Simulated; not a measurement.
Values for one crystal, relaxed and computed with an electronic-structure code at the r²SCAN level (PAW); other levels are named.

```yaml
volume_per_atom: 14.41 Å³
electronic_character: metallic (no gap)
Formation energy from the elements (no fitted shifts): -1.32 eV/atom
Density of states at the Fermi level: 0.13 states/eV per atom (mean over ±0.08 eV)
Bulk modulus (Birch–Murnaghan fit): 202 GPa
Pressure derivative B′: 4.5
```

### Question
Which compound is it?
A. AlSi3C3N, P3m1 (Pearson symbol hP8)
B. SiMo2N, P6_3/mmc (Si on 2d, Mo on 4f, N on 2a)
C. La2WN4, I4/mmm (W on 2a, La on 4e, N on 4c, N on 4e)
D. Mo2N, anti-anatase

### Answer
C, La2WN4, I4/mmm (W on 2a, La on 4e, N on 4c, N on 4e)

The start of the workflow was typed in or built on a structure type; neither database checked (COD, Materials Project) lists it. Its standing as an ambient phase is unchecked. Symmetry was held in the r²SCAN relaxation; whether a distortion lowers the energy is not shown. The workflow began spin-polarised and lost its moments. The cell computed holds one magnetic atom, so no antiferromagnetic order was within reach. The volume moved by -15 % from the start of the relaxation. The references are the lowest solids computed at this level, not always the standard phases (solids in place of the gases). Spin–orbit coupling is left out wherever it is not named.

Potentials: the earlier of the program's two PAW sets.
